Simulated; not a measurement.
An input:

Input:
```yaml
crystal:
  lattice:
    - [6.6934555054, 0.0, 0.0]
    - [0.0, 6.6934555054, 0.0]
    - [0.0, 0.0, 26.0]
  periodic: [true, true, false]
  atoms:
    - { symbol: Pd, position: [0.0, 0.0, 0.5] }
    - { symbol: Pd, position: [0.5, 0.5, 0.5] }
    - { symbol: Sb, position: [0.1415706039, 0.6415706039, 0.5] }
    - { symbol: Sb, position: [0.8584293961, 0.3584293961, 0.5] }
    - { symbol: Sb, position: [0.6415706039, 0.8584293961, 0.5] }
    - { symbol: Sb, position: [0.3584293961, 0.1415706039, 0.5] }
kpoints:
  mp_grid: { grid: [6, 6, 1] }
hamiltonian:
  xc: r2scan
  dispersion: d4
  pseudopotentials: { kind: paw }
scf:
  occupations: { method: gaussian, width: 0.01 }
relax:
  f_tol: 0.002
  max_steps: 80
  cell: { stress_2d_tol: 0.01 }
output:
  eigenvalues: true
```

Q: How many symmetry operations and irreducible k-points will the run report?

A: 16 operations, 10 of 36 k-points.

Q: With a cutoff of 500 eV, how many plane waves at Γ?

A: 29599.

It took around 8 core-minutes (rough) on shared server cores.

Space group P4/mbm (planar pentagonal (Cairo)-type). The layer was typed in or built on a layer type; whether it exists free-standing was not checked. It is flat by the symmetry kept. Symmetry was held in the r²SCAN+D4 relaxation; whether a distortion lowers the energy is not shown. No spin polarisation was allowed. Spin–orbit coupling is left out wherever it is not named.

Potentials: the later of the program's two PAW sets.

The program is a plane-wave DFT code.
